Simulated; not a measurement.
TeO$_{2}$:
```
TeO2
1.0
    4.43441     0.00000     0.00000
    0.00000     4.88378     0.00000
    0.00000     0.00000     8.78168
Te O
4 8
Cartesian
  1.69142   0.15801   5.29092
  0.52579   4.72576   0.90008
  3.90862   2.28388   3.49076
  2.74299   2.59990   7.88160
  3.43191   0.69940   4.74090
  3.21970   4.18438   0.35006
  1.21471   1.74249   4.04078
  1.00250   3.14129   8.43162
  0.75692   3.67851   2.41569
  1.46029   1.20527   6.80653
  2.97412   3.64716   6.36599
  3.67749   1.23662   1.97515
```

Tensor components refer to the Cartesian frame of this cell.

### Question
Give the proper piezoelectric stress tensor with relaxed ions from r²SCAN (plane waves, PAW).

### Answer
In C/m², rows x, y, z, Voigt columns; mesh uncertainty up to 0.00.
```
 0.00   0.00   0.00  -0.16   0.00   0.00
 0.00   0.00   0.00   0.00   0.53   0.00
 0.00   0.00   0.00   0.00   0.00   0.03
```

The elastic tensor of the same run (GPa):

```
59.2   6.6   8.4   0.0   0.0   0.0
 6.6  56.1  26.6   0.0   0.0   0.0
 8.4  26.6  50.8   0.0   0.0   0.0
 0.0   0.0   0.0  46.2   0.0   0.0
 0.0   0.0   0.0   0.0  42.3   0.0
 0.0   0.0   0.0   0.0   0.0  28.3
```

### Question
Convert to strain constants d = e·S.

### Answer
In pC/N:
```
 0.0   0.0   0.0  -3.4   0.0   0.0
 0.0   0.0   0.0   0.0  12.6   0.0
 0.0   0.0   0.0   0.0   0.0   0.9
```

Space group P2_12_12_1. The workflow started from a Materials Project entry (that database holds measured and hypothetical structures alike); the Crystallography Open Database files this formula in space group No. 19, but the cells were not matched. Whether it is the stable phase at ambient conditions was not checked. Symmetry was held in the r²SCAN relaxation; its stability against distortions is not shown here. Signs of piezoelectric constants follow the polarity of the cell as given. Scalar-relativistic: spin–orbit coupling is off unless named, which matters more the heavier the elements.

Potentials: the earlier of the program's two PAW sets.
